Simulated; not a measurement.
Si₃N₄:
```cif
data_N16Si12
_chemical_formula_sum 'Si12 N16'
_space_group_name_H-M_alt 'P 1'
_space_group_IT_number 1
_cell_length_a 7.75224
_cell_length_b 7.75224
_cell_length_c 5.61926
_cell_angle_alpha 90.000
_cell_angle_beta 90.000
_cell_angle_gamma 120.000
loop_
_space_group_symop_operation_xyz
  'x, y, z'
loop_
_atom_site_label
_atom_site_type_symbol
_atom_site_fract_x
_atom_site_fract_y
_atom_site_fract_z
_atom_site_occupancy
Si1 Si 0.08204 0.56957 0.19631 1
Si2 Si 0.43043 0.51247 0.19631 1
Si3 Si 0.48753 0.91796 0.19631 1
Si4 Si 0.56957 0.08204 0.69631 1
Si5 Si 0.51247 0.43043 0.69631 1
Si6 Si 0.91796 0.48753 0.69631 1
Si7 Si 0.91371 0.16715 0.98849 1
Si8 Si 0.83285 0.74656 0.98849 1
Si9 Si 0.25344 0.08629 0.98849 1
Si10 Si 0.16715 0.91371 0.48849 1
Si11 Si 0.74656 0.83285 0.48849 1
Si12 Si 0.08629 0.25344 0.48849 1
N1 N 0.34467 0.39021 0.46903 1
N2 N 0.60979 0.95445 0.46903 1
N3 N 0.04555 0.65533 0.46903 1
N4 N 0.39021 0.34467 0.96903 1
N5 N 0.95445 0.60979 0.96903 1
N6 N 0.65533 0.04555 0.96903 1
N7 N 0.00000 0.00000 0.98915 1
N8 N 0.00000 0.00000 0.48915 1
N9 N 0.99658 0.31481 0.73493 1
N10 N 0.68519 0.68177 0.73493 1
N11 N 0.31823 0.00342 0.73493 1
N12 N 0.31481 0.99658 0.23493 1
N13 N 0.68177 0.68519 0.23493 1
N14 N 0.00342 0.31823 0.23493 1
N15 N 0.66667 0.33333 0.64074 1
N16 N 0.33333 0.66667 0.14074 1
```

This is the r²SCAN-relaxed structure.

Task: All from r²SCAN in a plane-wave PAW code, unless another level is named. Predict the Bader charges.

Result: Si +3.20 to +3.21, N -2.41 to -2.40 e.

Space group P31c. The workflow started from a Materials Project entry (that database holds measured and hypothetical structures alike); the Crystallography Open Database files this formula in space group No. 159, but the cells were not matched. It is the α phase; both it and the β phase (space group No. 176) are common at ambient conditions. The cell was relaxed with r²SCAN under the symmetry of its start; its stability against distortions is not shown here.

Potentials: the earlier of the program's two PAW sets. The files were generated under PBE; for other functionals the program regenerates the frozen cores, and for LDA and PBEsol the local potential too.
